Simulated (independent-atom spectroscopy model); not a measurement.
Model calculation of the angle-resolved photoelectron peak ratio of a uniform film on a substrate, with effective attenuation lengths from TPP-2M inelastic mean free paths (nominal band gaps) corrected for elastic scattering by the single-scattering albedo, Dirac-Hartree-Slater cross sections, magic-angle geometry in the dipole approximation. Angles are from the surface normal. Film La₂O₃ (6.29 g/cm³) on SiO₂ (2.2 g/cm³), photon energy 9251.7 eV, peaks La 2p3/2 (film) and Si 1s (substrate).

Attenuation lengths: 4.88 nm for the film peak in the film, 8.87 nm for the substrate peak in the film and 15.2 nm in the substrate.

Q: The model is R = R∞·[1 − exp(−d/(L_f cos θ))]/exp(−d/(L_s cos θ)), with L_f and L_s the lengths of the film and substrate peaks in the film, and R∞ = 3.878 the ratio of the two bulk signals. How thick is the film?

| emission angle (°) | film/substrate ratio |
| --- | --- |
| 0 | 0.440 |
| 10 | 0.447 |
| 20 | 0.468 |
| 30 | 0.509 |
| 40 | 0.576 |
| 45 | 0.624 |
| 50 | 0.687 |
| 55 | 0.771 |

A: d = 0.55 nm. At normal emission 1 − exp(−d/L_f) = 0.107 and exp(−d/L_s) = 0.940, which gives R ≈ 0.440.
